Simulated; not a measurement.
According to PBEsol in a plane-wave PAW code, FeBiO3 in the trigonal phase (R3c; Fe on 6a, Bi on 6a, O on 18b) relaxes to a = 5.544 Å, c = 13.649 Å. Fe has 6 nearest neighbours from 1.93 Å (octahedral). Its formation energy from the elements is -1.23 eV/atom, with no fitted shifts.

The Kohn–Sham gap is 0.85 eV (smallest direct gap 0.86 eV). The valence maximum lies on the Γ–T line, 79 % of the way from Γ and the conduction minimum at T. The electron mass is 3.8 mₑ (isotropic). The magnetic state found is antiferromagnetic.

The bulk modulus is 105 GPa. The elastic constants imply a Debye temperature near 303 K. Perturbation theory gives ε∞ = 14.4 (xx = yy), 11.9 (zz). Born charges are Fe +4.17, Bi +4.83, O -3.00 e.

Symmetry was held in the PBEsol relaxation, as lowered by the spin order. Magnetic state: antiferromagnetic, chosen from 4 collinear starts compared on coarse meshes (ties went to the first, and starts can fall back to one state), not a proven ground state. Textbook magnetic order: antiferromagnetic. No Hubbard U is applied. Point labels and valley counts follow the cell and symmetry of the run, lower than the named group. The references are the lowest solids computed at this level, not always the standard phases (solids in place of the gases). Spin–orbit coupling is left out wherever it is not named.

Potentials: the earlier of the program's two PAW sets. The files were generated under PBE; for other functionals the program regenerates the frozen cores, and for LDA and PBEsol the local potential too.
